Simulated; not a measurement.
Starting cell, SiSe$_{2}$ (SiS2 type, space group Ibam):

```xyz
6
Lattice="-3.1507 4.6508 2.9278 3.1507 -4.6508 2.9278 3.1507 4.6508 -2.9278" Properties=species:S:1:pos:R:3 pbc="T T T"
Se     1.8579     3.4575     2.9278
Se     1.2928    -1.1933     2.9278
Se     1.8579     5.8441     0.0000
Se     1.2928     1.1933     0.0000
Si     0.0000     0.0000     4.3917
Si     0.0000     0.0000     1.4639
```

In this cell atom 2 (Se, nearest neighbour Si at 2.289 Å; its periodic images, 5.9 Å or more away, move with it) is moved by s along Cartesian [110], unit vector (0.707, 0.707, 0.000); all other atoms and the cell stay fixed.

Calculation: PBEsol (plane waves to 420 eV, PAW, scalar-relativistic). k mesh 6×6×6 (Γ-centred), Fermi-Dirac smearing 0.05 eV. Energies are smeared free energies. Stress and pressure are positive under compression. F⊥ is the part of the force across the line. SiSe2 was relaxed with its symmetry unable to fall. The zero of ΔE is the undisplaced structure.

```csv
s (Å),P (GPa),|F⊥| (eV/Å),ΔE (meV/cell)
-0.230,0.05,0.080,39.0
-0.184,0.06,0.033,24.8
-0.138,0.06,0.001,___
-0.092,0.05,0.016,6.2
-0.046,0.03,0.016,1.6
0.000,0.01,0.001,0.0
0.046,-0.03,0.030,1.5
0.092,-0.08,___,6.3
0.138,-0.14,0.138,14.4
0.184,-0.21,0.213,26.1
0.230,-0.29,0.300,41.7
```

Task: Some entries are withheld; supply them.

Result: 
- -0.138, ΔE (meV/cell): 13.9
- 0.092, |F⊥| (eV/Å): 0.077

(For displaced atoms, the force is minus the slope of the energy, and its curvature is a force constant, which sets phonon frequencies.)
